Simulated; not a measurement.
Input file for the program:

Input:
```yaml
crystal:
  lattice:
    - [2.8851005372, 0.0, 0.0]
    - [-1.4425502686, 2.4985703577, 0.0]
    - [0.0, 0.0, 12.869]
  atoms:
    - { symbol: Al, position: [0.6666666667, 0.3333333333, 0.25] }
    - { symbol: Al, position: [0.3333333333, 0.6666666667, 0.75] }
    - { symbol: Ru, position: [0.3333333333, 0.6666666667, 0.41494] }
    - { symbol: Ru, position: [0.6666666667, 0.3333333333, 0.58506] }
    - { symbol: Ru, position: [0.6666666667, 0.3333333333, 0.91494] }
    - { symbol: Ru, position: [0.3333333333, 0.6666666667, 0.08506] }
    - { symbol: C, position: [0.0, 0.0, 0.5] }
    - { symbol: C, position: [0.0, 0.0, 0.0] }
kpoints:
  mp_grid: { grid: [9, 9, 2] }
basis: { xc_grid: 2 }
hamiltonian:
  xc: pbe
  pseudopotentials: { paw: { folder: ./paw }, kind: paw }
scf:
  occupations: { method: gaussian, width: 0.05 }
relax:
  f_tol: 0.02
  max_steps: 150
  cell: {}
output: { eigenvalues: true }
```

Output (shortened):

```
Pseudopotential: Al, paw, valence charge 3
Pseudopotential: Ru, paw, valence charge 16
Pseudopotential: C, paw, valence charge 4
Functional definition: PBE
Crystal: 8 atoms, lattice volume = 92.768 Å³
Basis set: ecut = 420 eV, 1795 PW (Γ), exchange–correlation on 40×40×180 points (8 copies of the dense FFT grid, shifted against one another)
Bands: 47, of which v1, the nominal top of the filled ones, is band 39 counted from 1 (38 counted from 0)
Symmetry: 24 space group operations
Space group: P63/mmc (ITA 194), of the structure as read, at distance tolerance 4.5e-5 Å
k-points: 24 of 162
SCF 1 converged in 8 iterations: F = -25090.204330 eV  dr2 = 5.95e-8
relax step   1: F+E_penalty+E_count = -25090.20433016 eV  Δ(F+E_penalty+E_count) = +0.000e0 eV  max|allowed force component| = 3.123e0 eV/Å  Δτ_max = 0.0000 Å  P = +28.665 GPa  Ω = 92.768 Å³  (8 SCF iters, dr2 threshold 1.00e-7 eV, accepted)
Crystal: 8 atoms, lattice volume = 100.372 Å³
Basis set: ecut = 420 eV, 1855 PW (Γ), exchange–correlation on 40×40×180 points (8 copies of the dense FFT grid, shifted against one another)
SCF 2 converged in 6 iterations: F = -25091.163627 eV  dr2 = 2.12e-7
relax step   2: F+E_penalty+E_count = -25091.16362721 eV  Δ(F+E_penalty+E_count) = -9.593e-1 eV  max|allowed force component| = 3.608e-1 eV/Å  Δτ_max = 0.0422 Å  P = +0.948 GPa  Ω = 100.372 Å³  energy of the carried Pulay correction = -1.356e-2 eV  (6 SCF …
Crystal: 8 atoms, lattice volume = 100.213 Å³
Basis set: ecut = 420 eV, 1903 PW (Γ), exchange–correlation on 40×40×180 points (8 copies of the dense FFT grid, shifted against one another)
the search or the solves at the SCF's close seem to have found levels that the self-consistency loop had missed (the run counts 1) …
SCF 3 converged in 6 iterations: F = -25091.204105 eV  dr2 = 7.85e-9
relax step   3: F+E_penalty+E_count = -25091.20410494 eV  Δ(F+E_penalty+E_count) = -4.048e-2 eV  max|allowed force component| = 2.992e-1 eV/Å  Δτ_max = 0.0154 Å  P = -0.170 GPa  Ω = 100.213 Å³  energy of the carried Pulay correction = -1.328e-2 eV  (6 SCF …
Crystal: 8 atoms, lattice volume = 97.824 Å³
Basis set: ecut = 420 eV, 1905 PW (Γ), exchange–correlation on 40×40×180 points (8 copies of the dense FFT grid, shifted against one another)
SCF 4 converged in 6 iterations: F = -25091.299239 eV  dr2 = 1.72e-7
relax step   4: F+E_penalty+E_count = -25091.29923862 eV  Δ(F+E_penalty+E_count) = -9.513e-2 eV  max|allowed force component| = 1.298e-1 eV/Å  Δτ_max = 0.0621 Å  P = +0.260 GPa  Ω = 97.824 Å³  energy of the carried Pulay correction = -9.134e-3 eV  (6 SCF …
Crystal: 8 atoms, lattice volume = 94.545 Å³
Basis set: ecut = 420 eV, 1859 PW (Γ), exchange–correlation on 40×40×180 points (8 copies of the dense FFT grid, shifted against one another)
SCF 5 converged in 6 iterations: F = -25090.965228 eV  dr2 = 3.73e-7
relax step   5: F+E_penalty+E_count = -25090.96522850 eV  Δ(F+E_penalty+E_count) = +3.340e-1 eV  max|allowed force component| = 1.217e0 eV/Å  Δτ_max = 0.0890 Å  P = +2.118 GPa  Ω = 94.545 Å³  energy of the carried Pulay correction = -3.267e-3 eV  (6 SCF …
Crystal: 8 atoms, lattice volume = 97.704 Å³
Basis set: ecut = 420 eV, 1893 PW (Γ), exchange–correlation on 40×40×180 points (8 copies of the dense FFT grid, shifted against one another)
the search or the solves at the SCF's close seem to have found levels that the self-consistency loop had missed (the run counts 1) …
SCF 6 converged in 9 iterations: F = -25091.316342 eV  dr2 = 2.64e-11
relax step   6: F+E_penalty+E_count = -25091.31634190 eV  Δ(F+E_penalty+E_count) = -1.710e-2 eV  max|allowed force component| = 1.027e-1 eV/Å  Δτ_max = 0.0085 Å  P = -0.411 GPa  Ω = 97.704 Å³  energy of the carried Pulay correction = -8.922e-3 eV  (9 SCF iters, accepted)
Crystal: 8 atoms, lattice volume = 96.889 Å³
SCF 7 converged in 6 iterations: F = -25091.322409 eV  dr2 = 4.10e-8
relax step   7: F+E_penalty+E_count = -25091.32240880 eV  Δ(F+E_penalty+E_count) = -6.067e-3 eV  max|allowed force component| = 1.009e-1 eV/Å  Δτ_max = 0.0172 Å  P = +0.001 GPa  Ω = 96.889 Å³  energy of the carried Pulay correction = -7.481e-3 eV  (6 SCF …
Crystal: 8 atoms, lattice volume = 97.179 Å³
SCF 8 converged in 6 iterations: F = -25091.326625 eV  dr2 = 9.64e-10
relax step   8: F+E_penalty+E_count = -25091.32662460 eV  Δ(F+E_penalty+E_count) = -4.216e-3 eV  max|allowed force component| = 2.805e-2 eV/Å  Δτ_max = 0.0085 Å  P = +0.037 GPa  Ω = 97.179 Å³  energy of the carried Pulay correction = -7.996e-3 eV  (6 SCF …
Crystal: 8 atoms, lattice volume = 97.158 Å³
SCF 9 converged in 6 iterations: F = -25091.326822 eV  dr2 = 7.94e-10
relax step   9: F+E_penalty+E_count = -25091.32682161 eV  Δ(F+E_penalty+E_count) = -1.970e-4 eV  max|allowed force component| = 3.935e-3 eV/Å  Δτ_max = 0.0017 Å  P = -0.054 GPa  Ω = 97.158 Å³  energy of the carried Pulay correction = -7.959e-3 eV  (6 SCF …
Crystal: 8 atoms, lattice volume = 97.133 Å³
SCF 10 converged in 6 iterations: F = -25091.326869 eV  dr2 = 2.77e-12
relax step  10: F+E_penalty+E_count = -25091.32686920 eV  Δ(F+E_penalty+E_count) = -4.759e-5 eV  max|allowed force component| = 1.574e-3 eV/Å  Δτ_max = 0.0001 Å  P = +0.016 GPa  Ω = 97.133 Å³  energy of the carried Pulay correction = -7.915e-3 eV  (6 SCF …
Crystal: 8 atoms, lattice volume = 97.133 Å³
SCF 11 converged in 6 iterations: F = -25091.336131 eV  dr2 = 1.16e-11
relax step  11: F+E_penalty+E_count = -25091.33613057 eV  Δ(F+E_penalty+E_count) = -9.261e-3 eV  max|allowed force component| = 2.679e-3 eV/Å  Δτ_max = 0.0000 Å  P = +0.065 GPa  Ω = 97.133 Å³  stress off target by 1.63e-1 GPa  SCF on the basis re-selected at …
Crystal: 8 atoms, lattice volume = 97.149 Å³
SCF 12 converged in 6 iterations: F = -25091.336131 eV  dr2 = 2.84e-11
relax step  12: F+E_penalty+E_count = -25091.33613052 eV  Δ(F+E_penalty+E_count) = +5.269e-8 eV  max|allowed force component| = 2.086e-3 eV/Å  Δτ_max = 0.0000 Å  P = +0.015 GPa  Ω = 97.149 Å³  energy of the carried Pulay correction = -2.026e-5 eV  (6 SCF …
Crystal: 8 atoms, lattice volume = 97.149 Å³
SCF 13 converged in 8 iterations: F = -25091.336131 eV  dr2 = 1.38e-12
relax step  13: F+E_penalty+E_count = -25091.33613052 eV  Δ(F+E_penalty+E_count) = -2.547e-11 eV  max|allowed force component| = 2.085e-3 eV/Å  Δτ_max = 0.0000 Å  P = +0.015 GPa  Ω = 97.149 Å³  stress off target by 2.60e-2 GPa  SCF on the basis re-selected at …
SCF converged after 8 iterations
Stability not checked: this state was not tested for a lower state beside it, because too few of the mixer's solves of this state at the end of the SCF gave a …
Free energy (F): -25091.336131 eV
Harris-Foulkes:  -25091.336131 eV  (|F-HF|=1.09e-11)
Internal energy: -25091.332113 eV  (E = F + TS)
E sigma→0 (E₀):  -25091.334122 eV
Entropy (-TS):   -0.004017 eV (-0.502 meV/atom)
Fermi energy:    17.410658 eV
--- Per-component energies (eV) ---
  E_band       = -460.267847
  E_kinetic    = 2064.542846
  E_local      = -8559.349876  (includes V_loc(G=0)·N_el)
  E_nonlocal   = 1724.555871
  E_hartree    = 3259.355633
  E_xc         = -850.462832
  E_vxc        = -1035.715856  (∫ρ·V_xc dr)
  E_paw        = -15148.619687  (= ΣΔE_a)
  E_vpaw       = -1173.014755  (= ΣTr[D̂ρ^β])
  E_aug_tail   = 0.002550  (compensation charges beyond the density's cutoff)
  E_ewald      = -7581.356619
  E_smearing   = -0.004017  (= −TS)
  E_closure    =  0.000000  (closes the sum)
  Σ components = -25091.336131   (vs F -25091.336131, Δ=0.00e0)
--- Forces (eV/Å), atoms counted from 1 ---
  atom   1  Al     0.00000000     0.00000000     0.00000000
  atom   2  Al     0.00000000     0.00000000     0.00000000
  atom   3  Ru     0.00000000     0.00000000     0.00208484
  atom   4  Ru     0.00000000     0.00000000    -0.00208484
  atom   5  Ru     0.00000000     0.00000000     0.00208484
  atom   6  Ru     0.00000000     0.00000000    -0.00208484
  atom   7  C      0.00000000     0.00000000     0.00000000
  atom   8  C      0.00000000     0.00000000     0.00000000
  max |Σ_I F_I| component: 2.54e-17 eV/Å
--- Stress (GPa, compression-positive) ---
        0.009666       0.000000       0.000000
        0.000000       0.009666       0.000000
        0.000000       0.000000       0.025979
  P = ⅓ Tr σ = 0.0151 GPa (0.151 kbar)
--- Band table (eV; the first three rows and the last of 24) ---
  k-point 0: bands = ["-55.5178", "-55.5177", "-55.5001", "-55.5000", "-25.5858", "-25.5827", "-25.4022", "-25.3990", "-25.3756", "-25.3756", "-25.3755", "-25.3755", "-25.3616", "-25.3616", "-25.3616", "-25.3616", "3.8754", "3.9616", "7.8566", "8.5679", …
  k-point 1: bands = ["-55.5178", "-55.5178", "-55.5001", "-55.5001", "-25.5842", "-25.5842", "-25.4006", "-25.4006", "-25.3755", "-25.3755", "-25.3755", "-25.3755", "-25.3616", "-25.3616", "-25.3616", "-25.3616", "3.9174", "3.9174", "8.1430", "8.1430", …
  k-point 2: bands = ["-55.5116", "-55.5115", "-55.4948", "-55.4948", "-25.5756", "-25.5728", "-25.4297", "-25.4292", "-25.4085", "-25.4083", "-25.3958", "-25.3931", "-25.3895", "-25.3895", "-25.3714", "-25.3714", "4.0687", "4.1401", "8.1545", "8.7237", …
  k-point 23: bands = ["-55.4534", "-55.4534", "-55.4534", "-55.4534", "-25.6964", "-25.6964", "-25.6639", "-25.6639", "-25.6636", "-25.6636", "-25.6466", "-25.6466", "-25.4074", "-25.4074", "-25.4056", "-25.4056", "5.7339", "5.7339", "10.8368", "10.8368", …
--- Relaxed structure (11 steps of the walk, 10 accepted, 2 SCFs on fresh bases) ---
  F+E_penalty+E_count = -25091.33613052 eV   max|allowed force component| = 2.085e-3 eV/Å   (the final SCF, on the basis selected at the relaxed cell)
  cell:  # Å, volume = 97.1490 Å³
    - [2.8874982155854716, 0.0, 0.0]
    - [-1.4437491077927358, 2.5006468080792543, 0.0]
    - [0.0, 0.0, 13.454402595122765]
  atoms:
    - { symbol: Al, position: [0.6666666666666665, 0.33333333333333326, 0.24999999999999997] }
    - { symbol: Al, position: [0.33333333333333326, 0.6666666666666665, 0.75] }
    - { symbol: Ru, position: [0.33333333333333326, 0.6666666666666665, 0.40416960385142936] }
    - { symbol: Ru, position: [0.6666666666666665, 0.33333333333333326, 0.5958303961485705] }
    - { symbol: Ru, position: [0.6666666666666665, 0.33333333333333326, 0.9041696038514291] }
    - { symbol: Ru, position: [0.33333333333333326, 0.6666666666666665, 0.09583039614857063] }
    - { symbol: C, position: [0.0, 0.0, 0.49999999999999994] }
    - { symbol: C, position: [0.0, 0.0, 0.0] }
```

Cost: roughly 2.5 core-minutes on shared cores.

Space group P6_3/mmc. The start of the workflow was typed in or built on a structure type; neither database checked (COD, Materials Project) lists it. Whether it is the stable phase at ambient conditions was not checked. The cell was relaxed with PBE under the symmetry of its start; whether a distortion lowers the energy is not shown. The run is not spin-polarised. Scalar-relativistic: spin–orbit coupling is off unless named, which matters more the heavier the elements.

Potentials: the earlier of the program's two PAW sets.

The program is a plane-wave DFT code.
